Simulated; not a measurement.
Two states of TiTe

```
Ti Te
1.0
     5.88859    2.94430    2.94430
     2.94430    5.88859    2.94430
     2.94430    2.94430    5.88859
Ti Te
2 2
Direct
  0.00000 0.00000 0.00000
  0.50000 0.50000 0.50000
  0.25000 0.25000 0.25000
  0.75000 0.75000 0.75000
```

Level: r2SCAN; 500 eV; 6×6×6 Γ-centred mesh; fermi-dirac occupations (width 0.0541 eV); the program, fixed geometry.

State A: Ti1 up, Ti2 down (collinear spin). State B: Ti1 up, Ti2 up (collinear spin).

Question: Compare the two self-consistent states.

Answer: State A is lower by 32.6 meV an atom at zero smearing; in free energy at this smearing B lies +31.1 meV an atom from A.

```tsv
state	free energy (meV/atom)	largest moment in a small sphere (μB)	net moment (μB/cell)	gap on mesh (eV)	pressure (GPa)	largest force (eV/Å)
A	0.0	1.61	0.00	0.20	-1.4	0.00
B	31.1	1.65	3.88	metal	-0.7	0.00
```

Origin: a known structure type with other elements, at an estimated volume, so it need not be a known compound. Caveats: no spin-orbit coupling, which can shift this gap by tenths of an eV.

Run times: of two timed runs behind this (inputs of 4 atoms), the shorter took 3 min of wall time and the longer 3.3 min, on one thread (processor not recorded). The program was a development build.
